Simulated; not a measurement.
**CdSe with sulfur replacing Se: gradients before and after relaxing the atoms**

Start: a supercell of CdSe (wurtzite type, P6_3mc) built from a structure deposited in the COD (the entry's cell lengths or inner coordinates differ somewhat from later room-temperature determinations), with all atoms left at the host's positions.

```yaml
crystal:
  lattice:
    - [8.60000, 0.00000, 0.00000]
    - [-4.30000, 7.44782, 0.00000]
    - [0.00000, 0.00000, 14.04000]
  atoms:
    - { symbol: Cd, position: [0.16667, 0.33333, 0.00000] }
    - { symbol: Cd, position: [0.16667, 0.33333, 0.50000] }
    - { symbol: Cd, position: [0.16667, 0.83333, 0.00000] }
    - { symbol: Cd, position: [0.16667, 0.83333, 0.50000] }
    - { symbol: Cd, position: [0.66667, 0.33333, 0.00000] }
    - { symbol: Cd, position: [0.66667, 0.33333, 0.50000] }
    - { symbol: Cd, position: [0.66667, 0.83333, 0.00000] }
    - { symbol: Cd, position: [0.66667, 0.83333, 0.50000] }
    - { symbol: Cd, position: [0.33333, 0.16667, 0.25000] }
    - { symbol: Cd, position: [0.33333, 0.16667, 0.75000] }
    - { symbol: Cd, position: [0.33333, 0.66667, 0.25000] }
    - { symbol: Cd, position: [0.33333, 0.66667, 0.75000] }
    - { symbol: Cd, position: [0.83333, 0.16667, 0.25000] }
    - { symbol: Cd, position: [0.83333, 0.16667, 0.75000] }
    - { symbol: Cd, position: [0.83333, 0.66667, 0.25000] }
    - { symbol: Cd, position: [0.83333, 0.66667, 0.75000] }
    - { symbol: S, position: [0.16667, 0.33333, 0.19250] }
    - { symbol: Se, position: [0.16667, 0.33333, 0.69250] }
    - { symbol: Se, position: [0.16667, 0.83333, 0.19250] }
    - { symbol: Se, position: [0.16667, 0.83333, 0.69250] }
    - { symbol: Se, position: [0.66667, 0.33333, 0.19250] }
    - { symbol: Se, position: [0.66667, 0.33333, 0.69250] }
    - { symbol: Se, position: [0.66667, 0.83333, 0.19250] }
    - { symbol: Se, position: [0.66667, 0.83333, 0.69250] }
    - { symbol: Se, position: [0.33333, 0.16667, 0.44250] }
    - { symbol: Se, position: [0.33333, 0.16667, 0.94250] }
    - { symbol: Se, position: [0.33333, 0.66667, 0.44250] }
    - { symbol: Se, position: [0.33333, 0.66667, 0.94250] }
    - { symbol: Se, position: [0.83333, 0.16667, 0.44250] }
    - { symbol: Se, position: [0.83333, 0.16667, 0.94250] }
    - { symbol: Se, position: [0.83333, 0.66667, 0.44250] }
    - { symbol: Se, position: [0.83333, 0.66667, 0.94250] }
```

Atom numbers follow the list; atoms alike are taken as one site, whose name carries the number of the first.

Computed with an electronic-structure code: DFT, PBE, plane waves and PAW, scalar-relativistic, 420 eV cutoff, Γ-centred 3×3×2 k-points, Fermi–Dirac smearing 0.01 eV.

The largest force at the start is 0.66 eV/Å. Relaxing the ions at fixed cell moves them by 0.136 Å at most (atom 1, Cd) and 0.049 Å rms.

```
site  atom  moved (Å)                  first shell before                   first shell after  V_zz before (10²¹ V/m²)  η before
 Cd1     1      0.136       3 Se at 2.61 Å, 1 S at 2.70 Å       1 S at 2.54 Å, 3 Se at 2.64 Å                     4.36      0.00
 Cd2     2      0.046                 4 Se at 2.61–2.70 Å                      4 Se at 2.63 Å                     3.04      0.00
 Cd4     4      0.020                 4 Se at 2.61–2.70 Å                 4 Se at 2.64–2.65 Å                     3.04      0.00
 Cd9     9      0.067  3 Se at 2.61–2.70 Å, 1 S at 2.61 Å  1 S at 2.55 Å, 3 Se at 2.64–2.65 Å                     2.62      0.63
Cd10    10      0.056                 4 Se at 2.61–2.70 Å                 4 Se at 2.63–2.64 Å                     3.05      0.00
Cd15    15      0.034                 4 Se at 2.61–2.70 Å                      4 Se at 2.64 Å                     3.05      0.00
Cd16    16      0.002                 4 Se at 2.61–2.70 Å                      4 Se at 2.64 Å                     3.01      0.00
   S    17      0.024                 4 Cd at 2.61–2.70 Å                 4 Cd at 2.54–2.55 Å                    -0.90      0.00
Se18    18      0.024                 4 Cd at 2.61–2.70 Å                      4 Cd at 2.63 Å                    -1.53      0.00
Se19    19      0.028                 4 Cd at 2.61–2.70 Å                 4 Cd at 2.64–2.65 Å                    -1.68      0.39
Se20    20      0.042                 4 Cd at 2.61–2.70 Å                 4 Cd at 2.64–2.65 Å                    -1.49      0.00
Se25    25      0.063                 4 Cd at 2.61–2.70 Å                 4 Cd at 2.63–2.64 Å                    -1.38      0.03
Se26    26      0.018                 4 Cd at 2.61–2.70 Å                 4 Cd at 2.63–2.64 Å                    -1.43      0.13
Se31    31      0.027                 4 Cd at 2.61–2.70 Å                      4 Cd at 2.64 Å                    -1.51      0.00
Se32    32      0.056                 4 Cd at 2.61–2.70 Å                 4 Cd at 2.63–2.64 Å                    -1.46      0.00
```

(1) How do the gradients change?

Results:

(1) 

| site | atom | V_zz after | η after | change of V_zz |
| --- | --- | --- | --- | --- |
| Cd1 | 1 | -1.26 | 0.00 | -5.62 |
| Cd2 | 2 | -0.20 | 0.00 | -3.24 |
| Cd4 | 4 | 0.39 | 0.44 | -2.65 |
| Cd9 | 9 | -1.09 | 0.09 | – |
| Cd10 | 10 | -0.33 | 0.06 | – |
| Cd15 | 15 | 0.17 | 0.00 | -2.88 |
| Cd16 | 16 | 0.67 | 0.00 | -2.34 |
| S | 17 | -0.18 | 0.00 | +0.72 |
| Se18 | 18 | 0.73 | 0.00 | +2.26 |
| Se19 | 19 | 1.74 | 0.66 | – |
| Se20 | 20 | 0.73 | 0.01 | +2.22 |
| Se25 | 25 | 1.12 | 0.19 | +2.50 |
| Se26 | 26 | 1.31 | 0.55 | +2.74 |
| Se31 | 31 | 0.18 | 0.00 | +1.69 |
| Se32 | 32 | 0.45 | 0.00 | +1.91 |

The largest change of V_zz along a kept axis is on Cd1, from 4.36 to -1.26. In per cent, |V_zz| changes by -94 to -78 on Cd, -80 on S (all sites that start above 0.5, bar those whose gradient vanishes or changes sign or whose main axis turns by over 40°). Where |V_zz| stays above 0.1 and the axes keep their order, η moves most on Cd4, from 0.00 to 0.44. On Se25 V_xx and V_yy change places (or their axes turn by over 50°), so the two values of η hide a larger change. V_zz changes sign on Cd1 (same axis), Cd2 (same axis), Se18 (same axis), Se31 (same axis), Se20 (axis turned by 13°), Se32 (same axis), Se26 (axis turned by 32°), Se25 (axis turned by 30°). On Cd10, Cd9, Se19 the largest principal value lies along another axis in the second run, so the two V_zz can't be compared directly. The table leaves out 1 of the 16 sites, with |V_zz| up to 3.03; their tensors move by 2.85 at most along any direction. The statements above cover all sites. The host's own positions weren't relaxed first, so part of the change far from the defect can be the host's relaxation.

The defect repeats with the cell of 32 atoms, so it feels its images: sites between two images don't show the values beside a lone defect, and zeros or small values of η there can come from the images' arrangement. Cd and Se carry a gradient in the pure host already, so the values there aren't the defect's effect alone. Without spin–orbit coupling (the program notes it for Cd) the gradients can shift by some per cent, and by up to a factor of two as the program warns. With a gap of 0.7 eV on this mesh, small gradients can still move by 0.1 × 10²¹ V/m² or more as the k-mesh gets denser.
Before: The neighbours have not yet relaxed around the defect (largest force 0.66 eV/Å), and relaxing can change the values around it severalfold.
After: The relaxation keeps the site symmetry 3m of the start, so the impurity can move only along its axis; a start off the site could end lower.

Timing: of two timed runs behind this (inputs of 32 atoms), the shorter took 1.7 min of wall time and the longer 4.3 min, on 4 threads of Arm Neoverse V1. Launch command: `dft run input.yaml --threads 4 --pin off --max-ram 8192MiB --backend cpu --events-out ev --progress --plain --runs-dir out`. The machines were shared, so the times are rough. The program was a development build.
